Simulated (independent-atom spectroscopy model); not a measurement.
## TlMo₆S₈: electron backscattering and penetration

Material: TlMo₆S₈, density 5.824 g/cm³ (from a DFT-relaxed cell). Monte Carlo simulation with 6000 electron tracks, free-atom Dirac elastic cross sections and the Joy-Luo stopping power; no straggling, secondaries or channelling.

Input settings:

```yaml
task: "sem"
elements: ["Tl", "Mo", "S"]
counts: [1, 6, 8]
density: 5.824   # g/cm^3
beam_energy: [2, 7, 30]   # keV
tilt: 0   # deg
```

Beam tilt 0° from the normal.

```tsv
beam (keV)	backscatter coefficient	mean exit energy / beam energy	depth holding 99 % of tracks (nm)	median deposition depth (nm)	radius holding 90 % of exits (nm)
2	0.32	0.70	48	15	22
7	0.34	0.71	300	90	160
30	0.36	0.72	3100	930	1700
```

Run: 1.3 s of CPU time on 1 thread of Intel(R) Xeon(R) Processor @ 2.60GHz (shared host), peak memory 0.87 GiB.
